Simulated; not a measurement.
The cell whose phonons are given is a generated cell of AlCu: the first start was made by placing the elements on the sites of a structure type, and the end was not matched to a known phase here, so it may be hypothetical.

Phonons of a relaxed structure of AlCu by density-functional perturbation theory (low response-accuracy setting, no LO–TO term) at Γ and zone-boundary points with q components 0 or ½ of the primitive reciprocal vectors. Calculation: PBE (plane waves to 420 eV, PAW, scalar-relativistic). Γ-centred k-mesh 20×20×20, Fermi–Dirac smearing 0.05 eV. The values are rounded to 5 cm⁻¹; in metals and narrow-gap cells they move by 10 % and more with mesh and smearing.

```
CELL_PARAMETERS angstrom
      1.39066     0.80290     4.11731
     -1.39066     0.80290     4.11731
      0.00000    -1.60579     4.11731
ATOMIC_POSITIONS crystal
  Al 0.00000 0.00000 0.00000
  Cu 0.50000 0.50000 0.50000
```

Space group R-3m (No. 166), AFLOW prototype AB_hR2_166_a_b (L1_1, as in CuPt).

```
q            wavenumbers (cm⁻¹; i marks imaginary)
-----------  -------------------------------------
Γ                            0 (×3), 165 (×2), 295
L (½, 0, 0)           100, 150, 155, 220, 245, 345
F (½, ½, 0)           105, 110, 145, 225, 265, 350
T (½, ½, ½)            90 (×2), 140 (×2), 165, 290
```

### Question
What do these wavenumbers say about the structure?

### Answer
No instability shows at these points (nothing beyond 15i cm⁻¹, the threshold used here). Other wavevectors were not sampled, so this does not prove stability.

No spin polarisation in the result.
